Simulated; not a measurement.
CsCl (rock salt, Fm-3m) at seven volumes, LDA (plane waves, PAW), scaled uniformly. One row is withheld.

```csv
V (Å³/atom),P (GPa)
34.775,2.34
35.922,1.41
37.068,?
38.214,0.00
39.361,-0.53
40.507,-0.97
41.654,-1.33
```

Q: Fit the shown pressures and predict the withheld one.

A: Third-order Birch–Murnaghan: P = (3/2)B₀(x^(7/2) − x^(5/2))[1 + (3/4)(B′ − 4)(x − 1)] with x = (V₀/V)^(2/3). Least squares on the six rows gives V₀ = 38.214 Å³/atom, B₀ = 19.37 GPa, B′ = 5.26. At V = 37.068, x = 1.0205 and P = 0.64 GPa. The run itself gave 0.64 GPa.

The first step of the workflow began from a Materials Project structure, measured or hypothetical; the Crystallography Open Database files this formula in space group No. 225, but the cells were not matched. It is not the phase usual at ambient conditions (space group No. 221). The cell was relaxed with LDA under the symmetry of its start; its stability against distortions is not shown here. Spin–orbit coupling is left out wherever it is not named.

Potentials: the earlier of the program's two PAW sets. The files were generated under PBE; for other functionals the program regenerates the frozen cores, and for LDA and PBEsol the local potential too.
